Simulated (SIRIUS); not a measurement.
Input and output of a self-consistent single point for CsPbBr₃ (Pm-3m, 5 atoms in the cell; from Materials Project mp-600089, changed as shown) (SIRIUS).

All values come from this method and carry its errors: PBE, PseudoDojo 0.5 standard norm-conserving PBE (tails mended) pseudopotentials (plane waves; SIRIUS).

The change in words: lattice scaled by 1.02. Reference geometry (Pm-3m):
```xyz
5
Lattice="5.9415 0.0000 0.0000 0.0000 5.9415 0.0000 0.0000 0.0000 5.9415" Properties=species:S:1:pos:R:3 pbc="T T T"
Cs     0.0000     0.0000     0.0000
Pb     2.9707     2.9707     2.9707
Br     2.9707     2.9707     0.0000
Br     0.0000     2.9707     2.9707
Br     2.9707     0.0000     2.9707
```

Reference input (self-consistent single point, DFT, PBE, plane waves, PseudoDojo 0.5 standard norm-conserving PBE (tails mended) pseudopotentials): parameters.ngridk = 4 4 4; parameters.xc_functionals = [XC_GGA_X_PBE, XC_GGA_C_PBE]; parameters.gk_cutoff = 7.906 1/bohr; parameters.pw_cutoff = 15.812 1/bohr; parameters.smearing = gaussian; parameters.smearing_width = 0.0001 Ha; potentials = PseudoDojo 0.5 standard norm-conserving PBE (tails mended) pseudopotentials; parameters.electronic_structure_method = pseudopotential; parameters.num_bands = 26; parameters.num_mag_dims = 0; parameters.num_dft_iter = 100; parameters.energy_tol = 1e-07 Ha. This run's input differs from it in these lines:

```diff
@@ -32,5 +32,5 @@
     "lattice_vectors": [
-      [11.2277926517, 0.0, 0.0],
-      [0.0, 11.2277926517, 0.0],
-      [0.0, 0.0, 11.2277926517]
+      [11.452348807, 0.0, 0.0],
+      [0.0, 11.452348807, 0.0],
+      [0.0, 0.0, 11.452348807]
     ],
@@ -48,8 +48,8 @@
       "Pb": [
-        [5.6138963258, 5.6138963258, 5.6138963258]
+        [5.7261744035, 5.7261744035, 5.7261744035]
       ],
       "Br": [
-        [5.6138963258, 5.6138963258, 0.0],
-        [0.0, 5.6138963258, 5.6138963258],
-        [5.6138963258, 0.0, 5.6138963258]
+        [5.7261744035, 5.7261744035, 0.0],
+        [0.0, 5.7261744035, 5.7261744035],
+        [5.7261744035, 0.0, 5.7261744035]
       ]
```

Log, with long lists cut:

```
[find] density tolerance         : 1e-06
[find] total energy tolerance    : 1e-07
[find] iter_solver_tol (initial) : 0.01
[find] iter_solver_tol (target)  : 1e-13
[find] num_dft_iter              : 100
Charges and magnetic moments
--------------------------------------------------------------------------------
total charge          : 44.000000
[find] | SCF iteration   0 out of 100|
[diagonalize] iterative solver tolerance (occupied, empty): 0.01 0.01
[diagonalize] average number of iterations: 2
[find] Charges and magnetic moments
[find] total charge          : 44.000000
[find] Energy
[find] smearing (-TS)                 :       0.00000000
   [... lines left out ...]

[find] Charges and magnetic moments
[find] total charge          : 44.000000
[find] Energy
[find] smearing (-TS)                 :       0.00000000
[find] Total energy                   :    -140.70095638 (Ha),    -281.40191276 (Ry)
[find] Free energy (E-TS)             :    -140.70095638 (Ha),    -281.40191276 (Ry)
[find] band gap (eV)                  :       1.87387083
[find] Efermi                         :       0.11703275
[find] iteration : 31, RMS (target) : 5.7905e-07 (1.0000e-06) , energy difference (target) : -2.7711e-11 (1.0000e-07)
[find] bands are converged : true
[find] iterative solver converged : false
[find] converged after 32 SCF iterations!
[find] Charges and magnetic moments
[find] total charge          : 44.000000
[find] Energy
[find] smearing (-TS)                 :       0.00000000
[find] Total energy                   :    -140.70095638 (Ha),    -281.40191276 (Ry)
[find] Free energy (E-TS)             :    -140.70095638 (Ha),    -281.40191276 (Ry)
[find] band gap (eV)                  :       1.87387083
[find] Efermi                         :       0.11703275
[ground_state] === stress tensor components [kbar] ===
[ground_state] === stress_total ===
[ground_state]     4.657535   -0.000000    0.000000
[ground_state]    -0.000000    4.657535   -0.000000
[ground_state]     0.000000   -0.000000    4.657535
[ground_state] ==== total Forces in Ha/bohr =====
[ground_state] atom:    0, force:       0.0000000      0.0000000      0.0000000
   [... zero for the other atoms too ...]
```

The run converged in 32 iterations. SIRIUS prints the stress tensor with tension positive. Against the reference run the free energy drops by 1.1 meV/atom, the pressure goes from 0.66 to -0.47 GPa and the gap on the mesh goes from 1.674 to 1.874 eV.

Spin-orbit coupling is left out, which matters for bands and gaps with elements this heavy. The structure comes from a collection of computed structures, made at another level of theory; the collection holds predicted forms beside known ones. Its lattice was then scaled.

Cost on one core: about 100 core-seconds (a rough figure).

The gap that the log prints is read on the run's mesh, which can miss the band edges or a crossing.

“Tails mended”: in these copies of the files the far tail of each local potential was reset to the Coulomb form.
